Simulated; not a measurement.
Mo$_{2}$CO$_{2}$:
```
CELL_PARAMETERS angstrom
      3.07788     0.00000     0.00000
     -1.53894     2.66552     0.00000
      0.00000     0.00000    35.00000
ATOMIC_POSITIONS crystal
  O  0.33333 0.66667 0.43667
  Mo 0.66667 0.33333 0.46824
  C  0.00000 0.00000 0.50000
  Mo 0.33333 0.66667 0.53176
  O  0.66667 0.33333 0.56333
```
Free-standing layer in the xy plane with vacuum along z and no interaction between images.

Relaxed with r²SCAN+D4. Special points in fractions of this cell's reciprocal vectors: Γ (0.000, 0.000, 0.000); M (0.500, 0.000, 0.000); K (0.333, 0.333, 0.000).

Task: List the band energies nearest the Fermi level at these points for plane-wave PAW r²SCAN+D4.

Result: In eV from the Fermi level; about four levels below and three above (degenerate sets whole), none deeper than 8.9 eV; points with the same levels are listed once.

```tsv
k	below	above
Γ	-2.48 -2.48 -2.46 -2.46 -0.62	0.37 0.37 2.11
M	-4.88 -3.41 -3.00 -2.37	0.30 0.37 1.27
K	-4.29 -4.29 -0.66 -0.47 -0.47	1.60 1.60 2.25
```

Space group P-3m1 (M2XT2 MXene (fcc sites)-type). The layer was typed in or built on a layer type; whether it exists free-standing was not checked. Symmetry was held in the r²SCAN+D4 relaxation; its stability against distortions is not shown here. The run is not spin-polarised. No Hubbard U is applied. Scalar-relativistic: spin–orbit coupling is off unless named, which matters more the heavier the elements.

Potentials: the later of the program's two PAW sets.
